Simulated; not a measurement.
Ti2NTe2:
```xyz
5
Lattice="3.3028 0.0000 0.0000 -1.6514 2.8603 0.0000 0.0000 0.0000 39.0000" Properties=species:S:1:pos:R:3 pbc="T T F"
Te     0.0000     1.9069    16.4290
Ti     1.6514     0.9534    18.4817
N      0.0000     0.0000    19.5000
Ti     0.0000     1.9069    20.5183
Te     1.6514     0.9534    22.5710
```
Free-standing layer in the xy plane with vacuum along z and no interaction between images.

In-plane strain on the r²SCAN+D4-relaxed layer, atoms relaxed; r²SCAN+D4 in a plane-wave PAW code. Strained cells keep their symmetry and size, so buckling under compression is not allowed; words on stability below refer to the unstrained layer.

```
strain x / y (%)  ΔE (meV/atom)  tension xx (N/m)  tension yy (N/m)  thickness (Å)  work function (eV)
----------------  -------------  ----------------  ----------------  -------------  ------------------
-4 / -4                    55.1            -12.53            -12.53           6.30                4.08
-2 / -2                    13.2             -5.88             -5.88           6.21                4.29
-1 / 0                      1.1             -1.80             -0.90           6.16                4.46
0 / 0                       0.0              0.00              0.00           6.14                4.51
1 / 0                       0.9              1.52              0.81           6.12                4.56
2 / 2                      11.0              4.47              4.47           6.06                4.70
4 / 4                      42.5              8.30              8.30           5.99                4.87
```

Space group P-3m1 (M2XT2 MXene (fcc sites)-type). The layer was typed in or built on a layer type; whether it exists free-standing was not checked. Symmetry was held in the r²SCAN+D4 relaxation; whether a distortion lowers the energy is not shown. The workflow began spin-polarised and lost its moments. Spin–orbit coupling is left out wherever it is not named.

Potentials: the later of the program's two PAW sets.
